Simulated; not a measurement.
**TiB₂: stiffness from a series of strains**

```
CELL_PARAMETERS angstrom
3.02920 0.00000 0.00000
-1.51460 2.62336 0.00000
0.00000 0.00000 3.22840
ATOMIC_POSITIONS crystal
Ti 0.00000 0.00000 0.00000
B 0.33333 0.66667 0.50000
B 0.66667 0.33333 0.50000
```

Atoms are numbered in the order listed.

The conventional cell has a = 3.029 Å, b = 3.029 Å, c = 3.228 Å, α = 90.00°, β = 90.00°, γ = 120.00°. Around Ti (atom 1) lie 12 B at 2.38 Å. Around B (atom 2) lie 3 B at 1.75 Å.

The cell comes from COD entry 2002799, which wasn't checked; take it as a given geometry.

Method: DFT, PBEsol, all-electron LAPW, scalar-relativistic.

Settings: a Γ-centred 14×14×11 k mesh, Fermi–Dirac smearing of 0.03 eV, basis error target 1 meV/atom, no spin polarisation.

The strain is applied along the Cartesian axes of the cell as listed (the other components stay zero). Fractional coordinates are held (clamped ions).

σ is the change of stress from the unstrained cell, whose pressure is -5.19 GPa (positive in compression); in σ tension is positive, so slopes are stress–strain coefficients at that pressure. In a metal the k mesh adds noise.

Only quantities that a quadratic follows smoothly over the whole series are listed; rougher ones are left out.

```
    εzz  σzz (GPa)  σxx (GPa)
-0.0200      -9.39      -2.00
 0.0000       0.00       0.00
 0.0100       4.29       0.90
 0.0200       8.37       1.71
```

**Question.** Fit the series and read off the stiffness at zero strain.

**Answer.** Least-squares fits y = p0 + p1 x + p2 x² to the rows give σzz (GPa): p1 = 444, p2 = -1300; σxx (GPa): p1 = 92.8, p2 = -370. So C33 = 444 GPa and C13 = 93 GPa, for these axes.

**Question.** One run, at εzz = -0.0100, is withheld. Predict its row.

**Answer.** The fits give -4.57, -0.96; the run gave -4.54, -0.98.

Run times: 4 timed runs behind this (inputs of 3 atoms) needed 23 to 26 s of wall time each, on one thread of Arm Neoverse V1. Launch command: `dft run input.yaml --threads 1 --pin off --max-ram 4096MiB --backend cpu --events-out ev --progress --plain --runs-dir out`. The hosts were shared, so the times are rough. The program was a development build.
